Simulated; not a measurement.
Here is the system:

Ta2O5:
```xyz
7
Lattice="3.6654 0.0000 0.0000 0.0000 3.8567 0.0000 0.0000 0.0000 6.4548" Properties=species:S:1:pos:R:3 pbc="T T T"
Ta     1.8327     0.0000     3.2274
Ta     0.0000     0.0000     0.0000
O      1.8327     1.9283     3.2274
O      0.0000     0.0000     4.3870
O      0.0000     0.0000     2.0677
O      0.0000     1.9283     0.0000
O      1.8327     0.0000     0.0000
```

This is the r²SCAN-relaxed structure. x, y and z are the axes in which the lattice vectors are written.

Q: All from r²SCAN (plane waves, PAW), unless another level is named. Estimate the Born charges (a third of the trace).

A: Ta +8.38 to +8.39, O -3.62 to -3.16 e.

Q: What about the Bader charges?

A: Ta +3.07 to +3.10, O -1.26 to -1.16 e.

Q: Next, the electronic dielectric constant ε∞ (DFPT)?

A: 6.12 (xx), 6.66 (yy), 4.62 (zz).

Space group Pmmm. The workflow started from a Materials Project entry (that database holds measured and hypothetical structures alike); the Crystallography Open Database copy checked does not list it. COD files the formula under space group No. 49. Its standing as an ambient phase is unchecked. The cell was relaxed with r²SCAN under the symmetry of its start. At this level the phase is dynamically unstable (imaginary phonons). The run is not spin-polarised. Scalar-relativistic: spin–orbit coupling is off unless named, which matters more the heavier the elements.

Potentials: the earlier of the program's two PAW sets. The files were generated under PBE; for other functionals the program regenerates the frozen cores, and for LDA and PBEsol the local potential too.
